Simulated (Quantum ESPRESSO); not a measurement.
## Electric field gradients in SrAlGeH

```
AlSrGeH
1.0
    4.26579     0.00000     0.00000
   -2.13290     3.69428     0.00000
    0.00000     0.00000     4.96727
Sr Al Ge H
1 1 1 1
Direct
  0.33333   0.66667   0.00460
  0.00000   0.00000   0.45805
  0.66667   0.33333   0.56130
  0.00000   0.00000   0.10525
```
The geometry is a computed Materials Project entry, not a measured one. It is SrAlGeH in P3m1; whether this form has been observed was not checked. Stability against distortions was not tested.

Convention: |Vzz| is the largest principal value, η_Q = (Vxx − Vyy)/Vzz, |C_Q| = |eQVzz/h|. Cores are frozen. Against all-electron runs on small test molecules, this scheme's |Vzz| missed by −7 % on Al, −3 to +1 % on H. Sr, Ge had no test against all-electron runs.

Quadrupole moments taken as inputs (sizes, barn, from the tables of PySCF and pymatgen): ⁸⁷Sr 0.305, ²⁷Al 0.1466, ⁷³Ge 0.196, ²H 0.00286.

Problem. What do the calculations give at each independent site (field gradients by a PBE PAW density (pw.x of a modified build of Quantum ESPRESSO, JTH datasets) with the all-electron reconstruction of Petrilli and co-workers, 30 Ha, k-mesh 6×6×5 through Γ)?

Solution. 
```tsv
site	site symmetry	Vzz (10²¹ V/m²)	η_Q	∣C_Q∣ (MHz)
Sr (atom 1)	3m	2.50	0.00	18.4 (⁸⁷Sr)
Al (atom 2)	3m	1.45	0.00	5.14 (²⁷Al)
Ge (atom 3)	3m	-2.48	0.00	11.8 (⁷³Ge)
H (atom 4)	3m	0.40	0.00	0.028 (²H)
```
